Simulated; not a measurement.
LaZrNO2 in space group I2_12_12_1 (No. 24; Pearson symbol oI20) at seven volumes, the unnamed program at the r²SCAN level (PAW), shape and atoms relaxed at each. One row is withheld.

| V (Å³/atom) | P (GPa) | gap on the k-mesh (eV) |
|---|---|---|
| 12.897 | 20.09 | 2.83 |
| 13.322 | 12.32 | 2.78 |
| 13.747 | 5.68 | 2.72 |
| 14.172 | 0.00 | 2.67 |
| 14.597 | -4.85 | 2.62 |
| 15.023 | -8.97 | 2.58 |
| 15.448 | ? | ? |

Task: Fit the shown pressures and predict the withheld one.

Result: P = (3/2)B₀(x^(7/2) − x^(5/2))[1 + (3/4)(B′ − 4)(x − 1)] with x = (V₀/V)^(2/3). Least squares on the six rows gives V₀ = 14.173 Å³/atom, B₀ = 174 GPa, B′ = 4.24. At V = 15.448, x = 0.9442 and P = -12.49 GPa. The run itself gave -12.45 GPa.

Task: Do the same for the gap.

Result: A parabola in y = ln(V/V₀) gives E_g = 2.67 + (-1.6)y + (1)y² eV; at y = 0.0861 that is 2.54 eV. The run gave 2.55 eV.

The start of the workflow was typed in or built on a structure type; neither database checked (COD, Materials Project) lists it. Its standing as an ambient phase is unchecked. The r²SCAN relaxation kept the symmetry of its start; whether a distortion lowers the energy is not shown. No spin polarisation was allowed. Spin–orbit coupling is left out wherever it is not named.

Potentials: the earlier of the program's two PAW sets. The files were generated under PBE; for other functionals the program regenerates the frozen cores, and for LDA and PBEsol the local potential too.
